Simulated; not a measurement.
Si2N2O:
```cif
data_N4O2Si4
_chemical_formula_sum 'Si4 N4 O2'
_space_group_name_H-M_alt 'P 1'
_space_group_IT_number 1
_cell_length_a 5.24482
_cell_length_b 5.24482
_cell_length_c 4.86510
_cell_angle_alpha 90.000
_cell_angle_beta 90.000
_cell_angle_gamma 63.467
loop_
_space_group_symop_operation_xyz
  'x, y, z'
loop_
_atom_site_label
_atom_site_type_symbol
_atom_site_fract_x
_atom_site_fract_y
_atom_site_fract_z
_atom_site_occupancy
Si1 Si 0.02568 0.32750 0.27109 1
Si2 Si 0.97432 0.67250 0.77109 1
Si3 Si 0.67250 0.97432 0.27109 1
Si4 Si 0.32750 0.02568 0.77109 1
N1 N 0.09410 0.34219 0.61626 1
N2 N 0.90590 0.65781 0.11626 1
N3 N 0.65781 0.90590 0.61626 1
N4 N 0.34219 0.09410 0.11626 1
O1 O 0.78774 0.21226 0.21804 1
O2 O 0.21226 0.78774 0.71804 1
```

Relaxed with PBEsol.

### Question
Decompose the optical modes at the zone centre into irreducible representations, and say which are infrared and Raman allowed.

### Answer
Point group mm2: Γ_opt = 7A1 + 7A2 + 6B1 + 7B2. Infrared: A1, B1, B2. Raman: A1, A2, B1, B2.

### Question
Assign frequencies (DFPT, PBEsol in a plane-wave PAW code; without the LO–TO term).

### Answer
A1 178, B2 207, A1 237, A2 266, B2 308, A1 351, A2 385, B2 410, B1 412, A2 434, A1 467, B1 489, A2 607, B1 635, B2 662, B2 708, A1 717, A1 875, B1 882, A2 899, B2 908, A1 928, A2 964, B2 964, B1 965, B1 1052, A2 1053 cm⁻¹.

Subscripts of B labels follow the axes of the standard setting.

Space group Cmc2_1. The first step of the workflow began from a Materials Project structure, measured or hypothetical; the Crystallography Open Database files this formula in space group No. 36, but the cells were not matched. Its standing as an ambient phase is unchecked. Symmetry was held in the PBEsol relaxation; its stability against distortions is not shown here.

Potentials: the earlier of the program's two PAW sets. The files were generated under PBE; for other functionals the program regenerates the frozen cores, and for LDA and PBEsol the local potential too.
